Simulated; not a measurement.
Input for the program (plane-wave DFT, PAW):

```yaml
crystal:
  lattice:
    - [3.9432774611, 0.0, 0.0]
    - [0.0, 3.9432774611, 0.0]
    - [0.0, 0.0, 3.9432774611]
  atoms:
    - { symbol: Zr, position: [0.0, 0.0, 0.0] }
    - { symbol: Rh, position: [0.0, 0.5, 0.5] }
    - { symbol: Rh, position: [0.5, 0.0, 0.5] }
    - { symbol: Rh, position: [0.5, 0.5, 0.0] }
basis:
  ecutwfc: 420
kpoints:
  mp_grid: { grid: [12, 12, 12] }
hamiltonian:
  xc: pbesol
scf:
  occupations: { method: gaussian, width: 0.1 }
output:
  forces: true
  stress: true
  eigenvalues: true
```

Command:
```bash
dft run input.yaml --threads 1 --pin off --max-ram 2560MiB --backend cpu --events-out ev --progress --plain --runs-dir out
```

Level of theory: DFT PBEsol, scalar-relativistic, plane waves, PAW.

Abridged output (final results; tables in files aren't shown):

```
SCF 1 converged in 6 iterations: F = -23147.631356 eV  dr2 = 5.97e-8
SCF converged after 6 iterations
Free energy (F): -23147.631356 eV
Harris-Foulkes:  -23147.631356 eV  (|F-HF|=3.05e-8)
Internal energy: -23147.612931 eV  (E = F + TS)
E sigma→0 (E₀):  -23147.622144 eV
Entropy (-TS):   -0.018425 eV (-4.606 meV/atom)
Fermi energy:    19.855783 eV
--- Per-component energies (eV) ---
  E_band       = -380.017793
  E_kinetic    = 2056.263242
  E_local      = -5689.370529  (includes V_loc(G=0)·N_el)
  E_nonlocal   = 1151.081170
  E_hartree    = 2013.266205
  E_xc         = -823.913321
  E_vxc        = -1026.351321  (∫ρ·V_xc dr)
  E_paw        = -13472.364077  (= ΣΔE_a)
  E_vpaw       = -898.161687  (= ΣTr[D̂ρ^β])
  E_aug_tail   = 0.002556  (compensation charges beyond the density's cutoff)
  E_ewald      = -8383.572497
  E_core_change = 0.994320  (= ΣΔE_core)
  E_smearing   = -0.018425  (= −TS)
--- Forces (eV/Å), atoms counted from 1 ---
  atom   1  Zr     0.00000000     0.00000000     0.00000000
  atom   2  Rh     0.00000000     0.00000000     0.00000000
  atom   3  Rh     0.00000000     0.00000000     0.00000000
  atom   4  Rh     0.00000000     0.00000000     0.00000000
--- Stress (GPa, compression-positive) ---
       -6.558643       0.000000       0.000000
        0.000000      -6.558643       0.000000
        0.000000       0.000000      -6.558643
  P = ⅓ Tr σ = -6.5586 GPa (-65.586 kbar)
--- Band table (eV; the first three rows and the last of 84) ---
  k-point 0: bands = ["-58.2532", "-58.1817", "-58.1817", "-28.4175", "-26.3136", "-26.3136", "-26.3136", "-26.1158", "-26.1158", "-26.1158", "-25.9591", "-25.9591", "-25.9591", "-6.4976", "-6.4976", "-6.4976", "12.9549", "14.5362", "14.5362", "14.8278", "15.0693", "15.0693", "15.0693", "17.8380", "17.8380", "17.8380", "19.6219", "19.6219", "20.4839", "20.9412", "20.9412", "20.9412", "23.6194", "23.6195", "23.6195", "23.6277", "23.6277", "25.1370"]
  k-point 1: bands = ["-58.2521", "-58.1828", "-58.1817", "-28.4188", "-26.3102", "-26.3102", "-26.3069", "-26.1168", "-26.1168", "-26.1162", "-25.9645", "-25.9616", "-25.9616", "-6.5056", "-6.4990", "-6.4990", "13.0481", "14.5965", "14.6041", "14.8814", "15.1053", "15.1292", "15.1292", "17.7819", "17.8767", "17.8767", "19.5593", "19.6315", "20.4180", "20.6889", "20.6889", "20.9414", "22.9333", "23.4888", "23.4888", "23.5548", "23.9500", "25.1220"]
  k-point 2: bands = ["-58.2490", "-58.1859", "-58.1817", "-28.4226", "-26.3003", "-26.3003", "-26.2874", "-26.1200", "-26.1200", "-26.1171", "-25.9803", "-25.9685", "-25.9685", "-6.5271", "-6.5026", "-6.5026", "13.3207", "14.7649", "14.8016", "15.0376", "15.2118", "15.3077", "15.3077", "17.6212", "17.9871", "17.9871", "19.3800", "19.6539", "20.0922", "20.0922", "20.2245", "20.9420", "21.9746", "23.1087", "23.1087", "23.3593", "23.9361", "25.0828"]
  k-point 83: bands = ["-58.2052", "-58.2052", "-58.2052", "-28.4091", "-26.3953", "-26.3025", "-26.3025", "-26.3025", "-25.9960", "-25.9960", "-25.9960", "-25.9553", "-25.9553", "-6.5483", "-6.5483", "-6.5483", "14.7536", "14.7536", "14.7536", "15.1323", "17.2580", "17.2580", "17.2580", "17.8851", "17.8851", "17.8851", "18.2438", "18.2438", "20.5540", "20.5540", "20.5540", "20.6896", "21.5407", "21.5407", "21.5407", "23.0960", "23.0960", "23.0960"]
```

Self-consistency was reached.

It took 11 s on 1 thread of Arm Neoverse V1, on a shared host, peak memory 0.42 GiB.